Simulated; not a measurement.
Ni3P2O8:
```
Ni3P2O8
1.0
    5.81439     0.00000     0.00000
    0.00000     4.68912     0.00000
   -0.19462     0.00000    10.08899
Ni P O
6 4 16
Direct
  0.75678   0.51330   0.22648
  0.24322   0.48670   0.77352
  0.24322   0.01330   0.27352
  0.75678   0.98670   0.72648
  0.50000   0.00000   0.00000
  0.50000   0.50000   0.50000
  0.25048   0.57808   0.09467
  0.74952   0.42192   0.90533
  0.74952   0.07808   0.40533
  0.25048   0.92192   0.59467
  0.46620   0.73522   0.16223
  0.53380   0.26478   0.83777
  0.53380   0.23522   0.33777
  0.46620   0.76478   0.66223
  0.05004   0.70103   0.17303
  0.94996   0.29897   0.82697
  0.94996   0.20103   0.32697
  0.05004   0.79897   0.67303
  0.25637   0.80747   0.45158
  0.74363   0.19253   0.54842
  0.74363   0.30747   0.04842
  0.25637   0.69253   0.95158
  0.26708   0.24634   0.60117
  0.73292   0.75366   0.39883
  0.73292   0.74634   0.89883
  0.26708   0.25366   0.10117
```
The run is spin-polarised; directions of the spins, atom by atom: ↑ ↑ ↑ ↑ ↑ ↑ 0 0 0 0 0 0 0 0 0 0 0 0 0 0 0 0 0 0 0 0.

Relaxed with r²SCAN. Special points in fractions of this cell's reciprocal vectors: Γ (0.000, 0.000, 0.000); Z (0.000, 0.500, 0.000); D (0.000, 0.500, 0.500); B (0.000, 0.000, 0.500); A (-0.500, 0.000, 0.500); E (-0.500, 0.500, 0.500); C2 (-0.500, 0.500, 0.000); Y2 (-0.500, 0.000, 0.000).

List the band energies nearest the valence-band maximum at these points for the unnamed program at the r²SCAN level (PAW).

In eV from the valence-band maximum; about four levels below and three above (degenerate sets whole), none deeper than 8.9 eV; points with the same levels are listed once.

```csv
k,below,above
Γ ↑,-0.36 -0.19 -0.09 0.00,4.35 6.45 6.76
Z ↑,-0.53 -0.53 -0.38 -0.38,6.79 6.79 7.16 7.16
D ↑,-0.59 -0.59 -0.38 -0.38,6.89 6.89 7.30 7.30
B ↑,-0.22 -0.22 -0.09 -0.09,5.10 5.10 7.65 7.65
A ↑,-0.54 -0.54 -0.19 -0.19,6.37 6.37 6.86 6.86
E ↑,-0.40 -0.40 -0.16 -0.16,7.66 7.66 7.78 7.78
C2 ↑,-0.40 -0.40 -0.11 -0.11,7.69 7.69 7.85 7.85
Y2 ↑,-0.62 -0.52 -0.41 -0.01,5.96 6.49 7.23
Γ ↓,-0.43 -0.39 -0.30 -0.25,2.65 2.67 2.72
Z ↓,-0.34 -0.34 -0.18 -0.18,2.77 2.77 2.88 2.88
D ↓,-0.30 -0.30 -0.22 -0.22,2.76 2.76 2.89 2.89
B ↓,-0.35 -0.35 -0.30 -0.30,2.66 2.66 2.76 2.76
A ↓,-0.25 -0.25 -0.20 -0.20,2.70 2.70 2.73 2.73
E ↓,-0.28 -0.28 -0.26 -0.26,2.56 2.56 2.65 2.65
C2 ↓,-0.33 -0.33 -0.21 -0.21,2.61 2.61 2.66 2.66
Y2 ↓,-0.30 -0.28 -0.19 -0.13,2.72 2.73 2.74 2.75
```

Space group P2_1/c. The workflow started from a Materials Project entry (that database holds measured and hypothetical structures alike); the Crystallography Open Database files this formula in space group No. 14, but the cells were not matched. Its standing as an ambient phase is unchecked. The cell was relaxed with r²SCAN under the symmetry of its start; whether a distortion lowers the energy is not shown. The bands are those of the ferromagnetic state, which is not the ground state: of 2 collinear orders compared on coarse meshes, an antiferromagnetic one came out lower in energy. No Hubbard U is applied.

Potentials: the later of the program's two PAW sets.
